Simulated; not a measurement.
An unnamed-code run. Input:

Unnamed-code input:
```yaml
crystal:
  lattice:
    - [0.0, 2.305, 2.305]
    - [2.305, 0.0, 2.305]
    - [2.305, 2.305, 0.0]
  atoms:
    - { symbol: O, position: [0.0, 0.0, 0.0] }
    - { symbol: Li, position: [0.25, 0.25, 0.25] }
    - { symbol: Li, position: [0.75, 0.75, 0.75] }
kpoints:
  mp_grid: { grid: [9, 9, 9] }
basis: { xc_grid: 2 }
hamiltonian:
  xc: lda
  pseudopotentials: { kind: paw }
scf:
  occupations: { method: gaussian, width: 0.05 }
relax:
  f_tol: 0.02
  max_steps: 150
  cell: {}
output: { eigenvalues: true }
```

Output (shortened):

```
Relaxation: its limit of steps is 150 (relax.max_steps)
Pseudopotentials: kind: paw
Pseudopotential: O, paw, valence charge 6
Pseudopotential: Li, paw, valence charge 3
Functional definition: SPW92
Crystal: 3 atoms, lattice volume = 24.493 Å³
Basis set: ecut = 420 eV, 531 PW (Γ), exchange–correlation on 48×48×48 points (8 copies of the dense FFT grid, shifted against one another)
Bands: 10, of which v1, the nominal top of the filled ones, is band 6 counted from 1 (5 counted from 0)
Symmetry: 48 space group operations
Space group: Fm-3m (ITA 225), of the structure as read, at distance tolerance 2.9e-5 Å
k-points: 35 of 729
PAW frozen core: O, regenerated for the run's functional, and the local potential with it
Initial wavefunctions: pseudopotential atomic-orbital guess
Eigensolver: davidson
Functional: x = slater, c = lda
all-band conjugate gradients solve this SCF's bands
SCF 1 converged in 6 iterations: F = -961.883680 eV  dr2 = 1.08e-10
relax step   1: F+E_penalty+E_count = -961.88367975 eV  Δ(F+E_penalty+E_count) = +0.000e0 eV  max|allowed force component| = 2.544e-17 eV/Å  Δτ_max = 0.0000 Å  P = -6.194 GPa  Ω = 24.493 Å³  (6 SCF iters, dr2 threshold 1.00e-7 eV, accepted)
density extrapolation: transplant  |δρ|_rms = 4.341e-2 e/Å³  SAD shift = 1.867e-2 e/Å³
Crystal: 3 atoms, lattice volume = 23.909 Å³
Basis set: ecut = 420 eV, 459 PW (Γ), exchange–correlation on 48×48×48 points (8 copies of the dense FFT grid, shifted against one another)
Initial density: handed on by an earlier stage of this run
Initial wavefunctions: those handed on with the density
SCF 2 converged in 6 iterations: F = -961.905467 eV  dr2 = 4.22e-13
relax step   2: F+E_penalty+E_count = -961.90546669 eV  Δ(F+E_penalty+E_count) = -2.179e-2 eV  max|allowed force component| = 1.234e-16 eV/Å  Δτ_max = 0.0000 Å  P = -4.301 GPa  Ω = 23.909 Å³  energy of the carried Pulay correction = +2.592e-3 eV  (6 SCF …
density extrapolation: transplant  |δρ|_rms = 4.378e-2 e/Å³  SAD shift = 4.174e-2 e/Å³
Crystal: 3 atoms, lattice volume = 22.680 Å³
SCF 3 converged in 6 iterations: F = -961.926683 eV  dr2 = 1.02e-12
relax step   3: F+E_penalty+E_count = -961.92668288 eV  Δ(F+E_penalty+E_count) = -2.122e-2 eV  max|allowed force component| = 1.727e-16 eV/Å  Δτ_max = 0.0000 Å  P = +0.431 GPa  Ω = 22.680 Å³  energy of the carried Pulay correction = +8.253e-3 eV  (6 SCF …
density extrapolation: transplant  |δρ|_rms = 4.461e-2 e/Å³  SAD shift = 3.765e-3 e/Å³
Crystal: 3 atoms, lattice volume = 22.787 Å³
SCF 4 converged in 6 iterations: F = -961.926314 eV  dr2 = 7.80e-15
relax step   4: F+E_penalty+E_count = -961.92631408 eV  Δ(F+E_penalty+E_count) = +3.688e-4 eV  max|allowed force component| = 1.804e-16 eV/Å  Δτ_max = 0.0000 Å  P = -0.026 GPa  Ω = 22.787 Å³  energy of the carried Pulay correction = +7.750e-3 eV  (6 SCF …
Crystal: 3 atoms, lattice volume = 22.787 Å³
Initial wavefunctions: pseudopotential atomic-orbital guess (no wavefunctions were taken with the density)
SCF 5 converged in 6 iterations: F = -961.920886 eV  dr2 = 1.58e-15
relax step   5: F+E_penalty+E_count = -961.92088637 eV  Δ(F+E_penalty+E_count) = +5.428e-3 eV  max|allowed force component| = 1.596e-16 eV/Å  Δτ_max = 0.0000 Å  P = -0.413 GPa  Ω = 22.787 Å³  stress off target by 4.13e-1 GPa  SCF on the basis re-selected at …
density extrapolation: transplant  |δρ|_rms = 4.450e-2 e/Å³  SAD shift = 3.415e-3 e/Å³
Crystal: 3 atoms, lattice volume = 22.690 Å³
SCF 6 converged in 6 iterations: F = -961.921465 eV  dr2 = 5.64e-15
relax step   6: F+E_penalty+E_count = -961.92146516 eV  Δ(F+E_penalty+E_count) = -5.788e-4 eV  max|allowed force component| = 2.097e-16 eV/Å  Δτ_max = 0.0000 Å  P = +0.000 GPa  Ω = 22.690 Å³  energy of the carried Pulay correction = +4.538e-4 eV  (6 SCF …
Crystal: 3 atoms, lattice volume = 22.690 Å³
SCF 7 converged in 8 iterations: F = -961.920968 eV  dr2 = 0.0
relax step   7: F+E_penalty+E_count = -961.92096818 eV  Δ(F+E_penalty+E_count) = +4.970e-4 eV  max|allowed force component| = 2.066e-16 eV/Å  Δτ_max = 0.0000 Å  P = -0.017 GPa  Ω = 22.690 Å³  stress off target by 1.68e-2 GPa  SCF on the basis re-selected at …
SCF converged after 8 iterations
Stability not checked: this state was not tested for a lower state beside it, because too few of the mixer's solves of this state at the end of the SCF gave a …
Free energy (F): -961.920968 eV
Harris-Foulkes:  -961.920968 eV  (|F-HF|=1.14e-13)
Internal energy: -961.920968 eV  (E = F + TS)
E sigma→0 (E₀):  -961.920968 eV
Fermi energy:    5.680773 eV
--- Per-component energies (eV) ---
  E_band       = -166.244432
  E_kinetic    = 223.150921
  E_local      = -547.015693  (includes V_loc(G=0)·N_el)
  E_nonlocal   = -15.471194
  E_hartree    = 178.741876
  E_xc         = -96.295636
  E_vxc        = -124.284997  (∫ρ·V_xc dr)
  E_paw        = -184.547986  (= ΣΔE_a)
  E_vpaw       = -60.109774  (= ΣTr[D̂ρ^β])
  E_aug_tail   = 0.002554  (compensation charges beyond the density's cutoff)
  E_ewald      = -520.582732
  E_core_change = 0.096921  (= ΣΔE_core)
  E_smearing   =  0.000000  (= −TS)
  E_closure    = 0.000000  (closes the sum)
  Σ components = -961.920968   (vs F -961.920968, Δ=0.00e0)
--- Forces (eV/Å), atoms counted from 1 ---
  atom   1  O      0.00000000     0.00000000     0.00000000
  atom   2  Li     0.00000000     0.00000000     0.00000000
  atom   3  Li     0.00000000     0.00000000     0.00000000
  max |Σ_I F_I| component: 4.63e-17 eV/Å
--- Stress (GPa, compression-positive) ---
       -0.016839       0.000000       0.000000
        0.000000      -0.016839       0.000000
        0.000000       0.000000      -0.016839
  P = ⅓ Tr σ = -0.0168 GPa (-0.168 kbar)
  The stress holds the Pulay correction. Without it, at fixed plane waves, as pw.x and ABINIT print it: P = -0.7804 GPa
  The stress includes an estimate of the error left by incomplete SCF convergence (largest component 0.0000 GPa).
--- Band table (eV; the first three rows and the last of 35) ---
  k-point 0: bands = ["-38.5766", "-38.0990", "-12.0924", "3.1435", "3.1435", "3.1435", "9.0208", "15.2076", "15.2076", "15.2076"]
  k-point 1: bands = ["-38.5596", "-38.1111", "-12.0701", "2.7026", "3.0776", "3.0776", "9.3342", "15.2916", "15.4031", "15.4031"]
  k-point 2: bands = ["-38.5116", "-38.1465", "-12.0106", "1.7267", "2.9176", "2.9176", "10.1241", "15.3166", "15.7145", "15.7145"]
  k-point 34: bands = ["-38.3269", "-38.2905", "-11.8325", "0.9557", "1.5708", "1.7011", "10.4526", "14.0812", "17.7949", "18.0046"]
  band table: 10 of 10 bands, residual norms ≤ 1.0e-3 eV
--- Relaxed structure (5 steps of the walk, 5 accepted, 2 SCFs on fresh bases) ---
  F+E_penalty+E_count = -961.92096818 eV   max|allowed force component| = 2.066e-16 eV/Å   (the final SCF, on the basis selected at the relaxed cell)
to start a new deck from the relaxed geometry:
  cell:  # Å, volume = 22.6900 Å³
    - [0.0, 2.2469913251688043, 2.2469913251688043]
    - [2.2469913251688043, 0.0, 2.2469913251688043]
    - [2.2469913251688043, 2.2469913251688043, 0.0]
  atoms:
    - { symbol: O, position: [0.0, 0.0, 0.0] }
    - { symbol: Li, position: [0.25, 0.25, 0.25] }
    - { symbol: Li, position: [0.7500000000000001, 0.7500000000000001, 0.7500000000000001] }
```

Cost: around 8 core-seconds (rough) on shared cores.

The LDA relaxation kept the symmetry of its start.

Potentials: the later of the program's two PAW sets.

The unnamed code is a plane-wave DFT program.
